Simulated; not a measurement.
Q: Monolayer TaAs$_{4}$Si$_{2}$ (MA2Z4 (prismatic core, outer Z over the empty site)-type, P-6m2 in the vacuum cell, 7 atoms) is relaxed with PBE in a plane-wave PAW code. What in-plane lattice and thickness result?

A: a = 3.687 Å; 9.93 Å between the outermost nuclei.

Electronic character: metallic. Work function: 4.84 eV. Gap with spin–orbit coupling: none. Highest zone-centre frequency: 55.4 meV. Dynamical stability at Γ: no clearly imaginary mode.

The layer was typed in or built on a layer type; whether it exists free-standing was not checked. Symmetry was held in the PBE relaxation. The workflow began spin-polarised and lost its moments. The result is non-magnetic. The cell computed holds one Ta atom, so no antiferromagnetic order was within reach. Scalar-relativistic: spin–orbit coupling is off unless named, which matters more the heavier the elements.

Potentials: the later of the program's two PAW sets.
